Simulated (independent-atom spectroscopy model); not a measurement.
**X-ray reflectivity of Ti / Si**

Model calculation of the specular X-ray reflectivity by Parratt recursion with Névot-Croce roughness and Henke factors; no beam divergence or background; θ is the grazing angle of incidence, not 2θ. Photon energy 6930.3 eV; layers from the top.

```csv
layer,density (g/cm³),thickness (nm),roughness of its top (nm)
Ti,3.88,6.33,0.1
Si,2.33,substrate,0.47
```

| θ (°) | log₁₀ R |
| --- | --- |
| 0.1 | -0.03 |
| 0.15 | -0.05 |
| 0.2 | -0.08 |
| 0.25 | -0.16 |
| 0.3 | -0.64 |
| 0.35 | -0.90 |
| 0.4 | -1.12 |
| 0.45 | -1.32 |
| 0.5 | -1.53 |
| 0.55 | -1.74 |
| 0.6 | -1.95 |
| 0.65 | -2.18 |
| 0.7 | -2.43 |
| 0.75 | -2.68 |
| 0.8 | -2.93 |
| 0.85 | -3.14 |
| 0.9 | -3.27 |
| 0.95 | -3.30 |
| 1 | -3.29 |
| 1.05 | -3.27 |
| 1.1 | -3.26 |
| 1.15 | -3.27 |
| 1.2 | -3.30 |
| 1.25 | -3.36 |
| 1.3 | -3.43 |
| 1.35 | -3.53 |
| 1.4 | -3.64 |
| 1.45 | -3.77 |
| 1.5 | -3.91 |
| 1.55 | -4.06 |
| 1.6 | -4.18 |
| 1.65 | -4.28 |
| 1.7 | -4.32 |
| 1.75 | -4.32 |
| 1.8 | -4.30 |
| 1.85 | -4.28 |
| 1.9 | -4.26 |
| 1.95 | -4.26 |
| 2 | -4.28 |
| 2.05 | -4.31 |

The reflectivity stays below one half from 0.3° on. Away from its ends the grid shows 2 minima deeper than 0.02 in log₁₀ R, and log₁₀ R is -4.3 at 2.05°.
